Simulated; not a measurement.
Input file for the program:

Input:
```yaml
crystal:
  lattice:
    - [0.0, 2.4946372224, 2.4946372224]
    - [2.4946372224, 0.0, 2.4946372224]
    - [2.4946372224, 2.4946372224, 0.0]
  atoms:
    - { symbol: Ce, position: [0.0, 0.0, 0.0] }
    - { symbol: N, position: [0.5, 0.5, 0.5] }
kpoints:
  mp_grid: { grid: [25, 25, 25] }
hamiltonian:
  xc: pbesol
  pseudopotentials: { kind: paw }
scf:
  occupations: { method: fermi_dirac, width: 0.1 }
elastic: { mode: relaxed_ion, stencil: two_point, amplitude: 0.005, f_tol: 0.0005 }
```

Output (shortened):

```
Pseudopotential: Ce, paw, valence charge 12
Pseudopotential: N, paw, valence charge 5
Functional definition: PBEsol
Crystal: 2 atoms, lattice volume = 31.049 Å³
Basis set: ecut = 420 eV, 609 PW (Γ), exchange–correlation on 48×48×48 points (8 copies of the dense FFT grid, shifted against one another)
Bands: 19, of which v1, the nominal top of the filled ones, is band 9 counted from 1 (8 counted from 0)
Symmetry: 48 space group operations
Space group: Fm-3m (ITA 225), of the structure as read, at distance tolerance 3.1e-5 Å
k-points: 455 of 15625
SCF iter   1: F=—  HF=-6866.481001 eV  |F-HF|=—  |Δ(HF+E_count)|=         —  Δρ=1.32e-2  dr2=5.69e-2  ethr=1.77e-3  ⟨swp⟩=5.7  Hψ=47385  notcnv=0
preconditioner: auto → none
SCF iter   2: F=—  HF=-6866.471992 eV  |F-HF|=—  |Δ(HF+E_count)|=   9.01e-3  Δρ=7.36e-3  dr2=1.93e-2  ethr=3.34e-4  ⟨swp⟩=2.0  Hψ=13236  notcnv=0
SCF iter   3: F=—  HF=-6866.467790 eV  |F-HF|=—  |Δ(HF+E_count)|=   4.20e-3  Δρ=5.73e-4  dr2=5.07e-5  ethr=1.14e-4  ⟨swp⟩=2.0  Hψ=13174  notcnv=0
SCF iter   4: F=—  HF=-6866.467764 eV  |F-HF|=—  |Δ(HF+E_count)|=   2.57e-5  Δρ=3.75e-5  dr2=3.32e-7  ethr=2.98e-7  ⟨swp⟩=2.0  Hψ=12174  notcnv=0
SCF iter   5: F=—  HF=-6866.467764 eV  |F-HF|=—  |Δ(HF+E_count)|=   3.75e-7  Δρ=1.18e-5  dr2=3.95e-8  ethr=1.95e-9  ⟨swp⟩=2.8  Hψ=15200  notcnv=0
SCF iter   6: F=—  HF=-6866.467764 eV  |F-HF|=—  |Δ(HF+E_count)|=   3.33e-9  Δρ=9.27e-7  dr2=2.72e-10  ethr=2.32e-10  ⟨swp⟩=1.1  Hψ=8765  notcnv=0
SCF iter   7: F=—  HF=-6866.467764 eV  |F-HF|=—  |Δ(HF+E_count)|=  8.37e-11  Δρ=1.01e-7  dr2=8.65e-13  ethr=1.60e-12  ⟨swp⟩=2.4  Hψ=12662  notcnv=0
SCF iter   8: F=—  HF=-6866.467764 eV  |F-HF|=—  |Δ(HF+E_count)|=  9.09e-13  Δρ=1.74e-8  dr2=1.13e-13  ethr=1.00e-12  ⟨swp⟩=5.1  Hψ=28343  notcnv=0
SCF iter   9: F=-6866.467764 eV  HF=-6866.467764 eV  |F-HF|=0.00e0  |Δ(HF+E_count)|=  1.82e-12  Δρ=2.48e-9  dr2=1.07e-15  ethr=1.00e-12  ⟨swp⟩=4.0  Hψ=21412  notcnv=0
SCF 1 converged in 9 iterations: F = -6866.467764 eV  dr2 = 1.07e-15
Crystal: 2 atoms, lattice volume = 30.894 Å³
Symmetry: 16 space group operations
k-points: 1183 of 15625
iter 1 solved again at ethr=7.59e-6 eV; its pass at ethr=3.10e-3 eV (dr2=1.29e-3 eV) is discarded
SCF iter   1: F=—  HF=-6866.466609 eV  |F-HF|=—  |Δ(HF+E_count)|=         —  Δρ=2.12e-3  dr2=1.38e-3  ethr=7.59e-6  ⟨swp⟩=2.6  Hψ=127975  notcnv=0
preconditioner: auto → none
SCF iter   2: F=—  HF=-6866.466422 eV  |F-HF|=—  |Δ(HF+E_count)|=   1.88e-4  Δρ=9.38e-4  dr2=2.54e-4  ethr=7.59e-6  ⟨swp⟩=1.0  Hψ=22477  notcnv=0
SCF iter   3: F=—  HF=-6866.466376 eV  |F-HF|=—  |Δ(HF+E_count)|=   4.59e-5  Δρ=9.78e-5  dr2=3.16e-6  ethr=1.50e-6  ⟨swp⟩=1.0  Hψ=22488  notcnv=0
SCF iter   4: F=—  HF=-6866.466372 eV  |F-HF|=—  |Δ(HF+E_count)|=   3.56e-6  Δρ=2.12e-5  dr2=1.27e-7  ethr=1.86e-8  ⟨swp⟩=2.5  Hψ=31472  notcnv=0
SCF iter   5: F=—  HF=-6866.466372 eV  |F-HF|=—  |Δ(HF+E_count)|=   3.23e-7  Δρ=6.21e-6  dr2=1.19e-8  ethr=7.50e-10  ⟨swp⟩=2.8  Hψ=34088  notcnv=0
SCF iter   6: F=—  HF=-6866.466372 eV  |F-HF|=—  |Δ(HF+E_count)|=   1.50e-9  Δρ=1.36e-6  dr2=5.95e-10  ethr=6.99e-11  ⟨swp⟩=1.8  Hψ=24113  notcnv=0
SCF iter   7: F=—  HF=-6866.466372 eV  |F-HF|=—  |Δ(HF+E_count)|=  2.00e-11  Δρ=2.62e-7  dr2=1.55e-11  ethr=3.50e-12  ⟨swp⟩=2.0  Hψ=28741  notcnv=0
SCF iter   8: F=-6866.466372 eV  HF=-6866.466372 eV  |F-HF|=2.73e-12  |Δ(HF+E_count)|=  1.82e-12  Δρ=1.42e-8  dr2=5.60e-14  ethr=1.00e-12  ⟨swp⟩=4.1  Hψ=90168  notcnv=0
SCF 2 converged in 8 iterations: F = -6866.466372 eV  dr2 = 5.60e-14
Crystal: 2 atoms, lattice volume = 31.205 Å³
iter 1 solved again at ethr=1.58e-9 eV; its pass at ethr=3.10e-3 eV (dr2=2.69e-7 eV) is discarded
SCF iter   1: F=—  HF=-6866.467692 eV  |F-HF|=—  |Δ(HF+E_count)|=         —  Δρ=3.69e-5  dr2=3.21e-7  ethr=1.58e-9  ⟨swp⟩=2.9  Hψ=127775  notcnv=0
preconditioner: auto → none
SCF iter   2: F=—  HF=-6866.467689 eV  |F-HF|=—  |Δ(HF+E_count)|=   3.00e-6  Δρ=1.24e-5  dr2=2.53e-8  ethr=1.58e-9  ⟨swp⟩=2.4  Hψ=26238  notcnv=0
SCF iter   3: F=—  HF=-6866.467689 eV  |F-HF|=—  |Δ(HF+E_count)|=   9.56e-9  Δρ=2.16e-6  dr2=5.85e-10  ethr=1.49e-10  ⟨swp⟩=2.3  Hψ=27512  notcnv=0
SCF iter   4: F=—  HF=-6866.467689 eV  |F-HF|=—  |Δ(HF+E_count)|=  5.09e-11  Δρ=2.86e-7  dr2=1.15e-11  ethr=3.44e-12  ⟨swp⟩=2.4  Hψ=33560  notcnv=0
SCF iter   5: F=—  HF=-6866.467689 eV  |F-HF|=—  |Δ(HF+E_count)|=  3.64e-12  Δρ=7.36e-8  dr2=1.02e-12  ethr=6.77e-14 (applied; sched 1.00e-12)  ⟨swp⟩=2.5  Hψ=37176  notcnv=0
SCF iter   6: F=-6866.467689 eV  HF=-6866.467689 eV  |F-HF|=9.09e-13  |Δ(HF+E_count)|=  9.09e-13  Δρ=8.23e-9  dr2=5.19e-15  ethr=1.00e-12  ⟨swp⟩=5.0  Hψ=65126  notcnv=0
SCF 3 converged in 6 iterations: F = -6866.467689 eV  dr2 = 5.19e-15
Crystal: 2 atoms, lattice volume = 31.049 Å³
Symmetry: 8 space group operations
k-points: 2197 of 15625
iter 1 solved again at ethr=1.54e-7 eV; its pass at ethr=3.10e-3 eV (dr2=2.62e-5 eV) is discarded
SCF iter   1: F=—  HF=-6866.467608 eV  |F-HF|=—  |Δ(HF+E_count)|=         —  Δρ=3.45e-4  dr2=2.88e-5  ethr=1.54e-7  ⟨swp⟩=2.0  Hψ=241216  notcnv=0
preconditioner: auto → none
SCF iter   2: F=—  HF=-6866.467595 eV  |F-HF|=—  |Δ(HF+E_count)|=   1.30e-5  Δρ=1.20e-4  dr2=1.42e-6  ethr=1.54e-7  ⟨swp⟩=2.2  Hψ=60080  notcnv=0
SCF iter   3: F=—  HF=-6866.467595 eV  |F-HF|=—  |Δ(HF+E_count)|=   1.04e-9  Δρ=4.26e-5  dr2=1.60e-7  ethr=8.35e-9  ⟨swp⟩=1.1  Hψ=41935  notcnv=0
SCF iter   4: F=—  HF=-6866.467595 eV  |F-HF|=—  |Δ(HF+E_count)|=   5.23e-8  Δρ=4.14e-6  dr2=2.17e-9  ethr=9.44e-10  ⟨swp⟩=2.0  Hψ=57196  notcnv=0
SCF iter   5: F=—  HF=-6866.467595 eV  |F-HF|=—  |Δ(HF+E_count)|=   1.02e-9  Δρ=2.01e-7  dr2=4.92e-12  ethr=1.28e-11  ⟨swp⟩=2.3  Hψ=60512  notcnv=0
SCF iter   6: F=—  HF=-6866.467595 eV  |F-HF|=—  |Δ(HF+E_count)|=  1.82e-12  Δρ=4.00e-8  dr2=2.37e-13  ethr=1.00e-12  ⟨swp⟩=5.4  Hψ=141250  notcnv=0
SCF iter   7: F=-6866.467595 eV  HF=-6866.467595 eV  |F-HF|=9.09e-13  |Δ(HF+E_count)|=  9.09e-13  Δρ=9.28e-9  dr2=1.26e-14  ethr=1.00e-12  ⟨swp⟩=4.6  Hψ=110872  notcnv=0
SCF 4 converged in 7 iterations: F = -6866.467595 eV  dr2 = 1.26e-14
Crystal: 2 atoms, lattice volume = 31.049 Å³
iter 1 solved again at ethr=2.82e-10 eV; its pass at ethr=3.10e-3 eV (dr2=4.79e-8 eV) is discarded
SCF iter   1: F=—  HF=-6866.467598 eV  |F-HF|=—  |Δ(HF+E_count)|=         —  Δρ=1.08e-5  dr2=3.06e-8  ethr=2.82e-10  ⟨swp⟩=3.1  Hψ=244177  notcnv=0
preconditioner: auto → none
SCF iter   2: F=—  HF=-6866.467595 eV  |F-HF|=—  |Δ(HF+E_count)|=   2.78e-6  Δρ=4.68e-6  dr2=4.17e-9  ethr=1.80e-10  ⟨swp⟩=1.0  Hψ=41854  notcnv=0
SCF iter   3: F=—  HF=-6866.467595 eV  |F-HF|=—  |Δ(HF+E_count)|=  2.60e-10  Δρ=8.37e-7  dr2=1.17e-10  ethr=2.45e-11  ⟨swp⟩=1.2  Hψ=43339  notcnv=0
SCF iter   4: F=—  HF=-6866.467595 eV  |F-HF|=—  |Δ(HF+E_count)|=  1.36e-11  Δρ=1.07e-7  dr2=1.25e-12  ethr=6.87e-13 (applied; sched 1.00e-12)  ⟨swp⟩=2.6  Hψ=62993  notcnv=0
SCF iter   5: F=-6866.467595 eV  HF=-6866.467595 eV  |F-HF|=9.09e-13  |Δ(HF+E_count)|=  9.09e-13  Δρ=2.69e-8  dr2=7.19e-14  ethr=1.00e-12  ⟨swp⟩=5.2  Hψ=132353  notcnv=0
SCF 5 converged in 5 iterations: F = -6866.467595 eV  dr2 = 7.19e-14
SCF converged after 9 iterations
Free energy (F): -6866.467764 eV
Harris-Foulkes:  -6866.467764 eV  (|F-HF|=0.00e0)
Internal energy: -6866.384629 eV  (E = F + TS)
E sigma→0 (E₀):  -6866.426197 eV
Entropy (-TS):   -0.083135 eV (-41.567 meV/atom)
Fermi energy:    15.533851 eV
--- Per-component energies (eV) ---
  E_band       = 52.850274
  E_kinetic    = 512.013035
  E_local      = -400.749129  (includes V_loc(G=0)·N_el)
  E_nonlocal   = -8.295523
  E_hartree    = 130.313113
  E_xc         = -287.252043
  E_vxc        = -330.822125  (∫ρ·V_xc dr)
  E_paw        = -5505.819460  (= ΣΔE_a)
  E_vpaw       = 20.077700  (= ΣTr[D̂ρ^β])
  E_aug_tail   = 0.000090  (compensation charges beyond the density's cutoff)
  E_ewald      = -1306.849107
  E_core_change = 0.254394  (= ΣΔE_core)
  E_smearing   = -0.083135  (= −TS)
  E_closure    = 0.000000  (closes the sum)
  Σ components = -6866.467764   (vs F -6866.467764, Δ=0.00e0)
  [band-id]    e_kinetic+e_local+e_nonlocal+2·e_hartree+e_vxc+e_vpaw+e_augmentation_tail = 52.850274   (vs E_band 52.850274, Δ=3.85e-7)
--- Forces (eV/Å), atoms counted from 1 ---
  atom   1  Ce     0.00000000     0.00000000     0.00000000
  atom   2  N      0.00000000     0.00000000     0.00000000
  max |Σ_I F_I| component: 0.0 eV/Å
--- Stress (GPa, compression-positive) ---
        0.665109       0.000000       0.000000
        0.000000       0.665109       0.000000
        0.000000       0.000000       0.665109
  P = ⅓ Tr σ = 0.6651 GPa (6.651 kbar)
--- Band table (eV; the first three rows and the last of 455) ---
  k-point 0: bands = ["-18.7479", "-0.5282", "-0.5282", "-0.5282", "2.2785", "13.4703", "13.4703", "13.4703", "15.6394", "16.5161", "16.5161", "16.5161", "17.3532", "17.3532", "17.3532", "17.6071", "17.6071", "17.6071", "19.4132"]
  k-point 1: bands = ["-18.7427", "-0.6111", "-0.5310", "-0.5310", "2.3545", "13.4218", "13.4411", "13.4411", "15.6270", "16.4884", "16.4884", "16.5164", "17.2136", "17.3402", "17.3402", "17.6190", "17.6190", "17.7470", "19.5097"]
  k-point 2: bands = ["-18.7273", "-0.8331", "-0.5390", "-0.5390", "2.5563", "13.2816", "13.3560", "13.3560", "15.5944", "16.4224", "16.4224", "16.5172", "17.0162", "17.2281", "17.2281", "17.7498", "17.7498", "17.9582", "19.7776"]
  k-point 454: bands = ["-18.2880", "-2.0598", "-1.9017", "-1.7702", "3.1946", "12.1399", "14.0513", "14.0959", "15.7401", "15.8249", "16.1888", "16.1929", "16.3743", "16.3758", "16.5557", "18.7997", "19.1376", "22.3762", "23.5695"]
--- Elastic constants: 2 strain directions × 2 members + reference (group order 48) ---
  dense FFT box of the reference and of every strained cell: 24×24×24
  strains applied: 11, 23; error gains: componentwise 1.00 (the most a stress slope's error grows in a printed constant), spectral 1.73 (1 for all six strains …
  C = ∂σ_k/∂η_j (tension-positive GPa; Voigt order 11 22 33 23 13 12):
       300.894     98.499     98.499      0.000      0.000      0.000
        98.499    300.894     98.499      0.000      0.000      0.000
        98.499     98.499    300.894      0.000      0.000      0.000
         0.000      0.000      0.000     67.610      0.000      0.000
         0.000      0.000      0.000      0.000     67.610      0.000
         0.000      0.000      0.000      0.000      0.000     67.610
  reference stress σ⁰ (GPa):     -0.665     -0.665     -0.665      0.000      0.000      0.000
  C* (energy form; C + prestress term) asymmetry max|C*_kj − C*_jk| = 2.842e-14 GPa — a small one proves nothing (zero by symmetry where the batch's group is …
  moduli (Voigt/Reuss/Hill, GPa): K = 165.96/165.96/165.96   G = 81.05/77.96/79.50   E = 205.67   ν = 0.293
  mechanically stable: yes (min eigenvalue of sym C = 67.61 GPa)
  where every solve meets its electron count the energy-path curvature estimates C_jj along a normal strain and C_jj − ¼(σ⁰_aa + σ⁰_bb) along a shear (ab), of …
  strain η (Voigt 11):  stress-route row diagonal C_11 = 300.89 GPa, energy-path curvature d²(F+E_count+ΔE)/dδ²/Ω₀ = 300.82 GPa
         δ    σ_11 (GPa)             F (eV)   n_scf  n_hpsi   n_pw
    -5.000e-3      -2.2047       -6866.4663719       8  402886    620   relax 0 steps, max|allowed force component| 0.0 eV/Å
     5.000e-3       0.8042       -6866.4676887       6  338745    628   relax 0 steps, max|allowed force component| 0.0 eV/Å
  strain η (Voigt 23):  stress-route row diagonal C_44 = 67.61 GPa, energy-path curvature d²(F+E_count+ΔE)/dδ²/Ω₀ = 67.89 GPa
         δ    σ_23 (GPa)             F (eV)   n_scf  n_hpsi   n_pw
    -5.000e-3      -0.3381       -6866.4675948       7  752689    620   relax 0 steps, max|allowed force component| 0.0 eV/Å
     5.000e-3       0.3381       -6866.4675948       5  564432    620   relax 0 steps, max|allowed force component| 0.0 eV/Å
```

Cost: very roughly 7 core-minutes on shared cores.

The workflow started from an entry of the Crystallography Open Database (COD). Whether it is the stable phase at ambient conditions was not checked. The cell was relaxed with PBEsol under the symmetry of its start; whether a distortion lowers the energy is not shown. The run is not spin-polarised. The 4f shell is in the valence. No Hubbard U is applied. As this level gives no gap, shear constants depend on the k-mesh and smearing (Fermi–Dirac, 0.1 eV here). On the denser mesh and wider smearing of the elastic run this cell carries a stress of 0.7 GPa. Spin–orbit coupling is left out wherever it is not named.

Potentials: the later of the program's two PAW sets.

The program is a plane-wave DFT code.
